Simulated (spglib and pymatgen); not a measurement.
Space group Fm-3m (No. 225); a = b = c = 6.498 Å, α = β = γ = 90.00°

| atom | site | symmetry | x | y | z |
|---|---|---|---|---|---|
| Na | 8c | -43m | 0.2500 | 0.2500 | 0.2500 |
| S | 4a | m-3m | 0.0000 | 0.0000 | 0.0000 |

### Question
Do the factor-group analysis of the Γ-point phonons.

### Answer
Point group m-3m, 3 atoms in the primitive cell, 9 modes. Γ = T2g + 2T1u. Acoustic: T1u. IR active: T1u. Raman active: T2g. Silent: none. (Labels as in phonopy's character tables, standard setting.)

Structure: Materials Project mp-648, relaxed with DFT. By spglib and pymatgen, symprec 0.01 Å.
